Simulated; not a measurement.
A starting guess for BRu:

```xyz
2
Lattice="2.6895 0.0000 0.0000 0.0000 2.6895 0.0000 0.0000 0.0000 2.6895" Properties=species:S:1:pos:R:3 pbc="T T T"
Ru     0.0000     0.0000     0.0000
B      1.3448     1.3448     1.3448
```

Task: What pressure does the unnamed program at the PBEsol level (PAW) find here?

Result: -7.0 GPa.

Task: Cell and atoms are relaxed under the start's symmetry. What changes?

Result: The volume shrinks by 2.1 % and the energy changes by -5 meV/atom; space group Pm-3m. Structure at the end of this first relaxation, on a coarse k-mesh:
```xyz
2
Lattice="2.6707 0.0000 0.0000 0.0000 2.6707 0.0000 0.0000 0.0000 2.6707" Properties=species:S:1:pos:R:3 pbc="T T T"
Ru     0.0000     0.0000     0.0000
B      1.3354     1.3354     1.3354
```

A made-up cell: these elements were put on the sites of a structure type; neither database checked (COD, Materials Project) lists it. Its standing as an ambient phase is unchecked. Symmetry was held in the PBEsol relaxation; whether a distortion lowers the energy is not shown. The run is not spin-polarised.

Potentials: the earlier of the program's two PAW sets. The files were generated under PBE; for other functionals the program regenerates the frozen cores, and for LDA and PBEsol the local potential too.
